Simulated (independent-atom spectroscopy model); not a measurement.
# Angle-resolved photoemission from 0.64 nm WS₂ on MgO

Simulated: angle-resolved photoelectron peak ratio of a uniform film on a substrate, with effective attenuation lengths from TPP-2M inelastic mean free paths (nominal band gaps) corrected for elastic scattering by the single-scattering albedo, Dirac-Hartree-Slater cross sections, magic-angle geometry in the dipole approximation. Angles are from the surface normal. Film WS₂ (7.03 g/cm³) on MgO (3.58 g/cm³), photon energy 1486.7 eV, peaks W 4d5/2 (film) and Mg 1s (substrate).

Attenuation lengths: 1.85 nm for the film peak in the film, 0.489 nm for the substrate peak in the film and 0.545 nm in the substrate.

The ratio is R = R∞·[1 − exp(−d/(L_f cos θ))]/exp(−d/(L_s cos θ)), with L_f and L_s the first two lengths and R∞ = 0.9095 the ratio of the bulk signals, which holds the third.

```
emission angle (°)  film/substrate ratio
                 0                 0.986
                10                  1.02
                20                  1.13
                30                  1.36
                40                  1.83
                45                  2.24
                50                  2.90
                55                  4.04
```
